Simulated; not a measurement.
Fe:
```
Fe
1.0
   -1.39274     1.39274     1.39274
    1.39274    -1.39274     1.39274
    1.39274     1.39274    -1.39274
Fe
1
Direct
  0.00000   0.00000   0.00000
```
Starting moments (μB, in the order of the atoms Fe): 2.1.

Relaxed with PBEsol. Special points in fractions of this cell's reciprocal vectors: Γ (0.000, 0.000, 0.000); H (0.500, -0.500, 0.500); N (0.000, 0.000, 0.500); P (0.250, 0.250, 0.250).

**Question.** List the band energies nearest the Fermi level at these points for PBEsol (plane waves, PAW).

**Answer.** In eV from the Fermi level; about four levels below and three above (degenerate sets whole), none deeper than 8.9 eV; … stands for higher levels left out; points with the same levels are listed once.

```json
[
 {"k": "Γ ↑", "below": "-2.42 -2.42 -2.42 -1.05 -1.05", "above": "…"},
 {"k": "H ↑", "below": "-5.20 -5.20", "above": "0.23 0.23 0.23"},
 {"k": "N ↑", "below": "-5.28 -3.62 -0.99 -0.84", "above": "0.32 0.53 …"},
 {"k": "P ↑", "below": "-3.46 -3.46 -3.46 -0.80 -0.80", "above": "…"},
 {"k": "Γ ↓", "below": "-8.67 -0.61 -0.61 -0.61", "above": "…"},
 {"k": "H ↓", "below": "-3.49 -3.49", "above": "2.31 2.31 2.31"},
 {"k": "N ↓", "below": "-4.05 -2.00", "above": "0.55 1.40 1.81"},
 {"k": "P ↓", "below": "-2.13 -2.13 -2.13", "above": "1.86 1.86 …"}
]
```

Space group Im-3m (bcc (W type)). The cell was relaxed with PBEsol under the symmetry of its start. The final state is ferromagnetic, chosen from 3 collinear starts compared on coarse meshes (ties went to the first, and starts can fall back to one state), not a proven ground state. Textbook magnetic order: ferromagnetic.

Potentials: the earlier of the program's two PAW sets. The files were generated under PBE; for other functionals the program regenerates the frozen cores, and for LDA and PBEsol the local potential too.
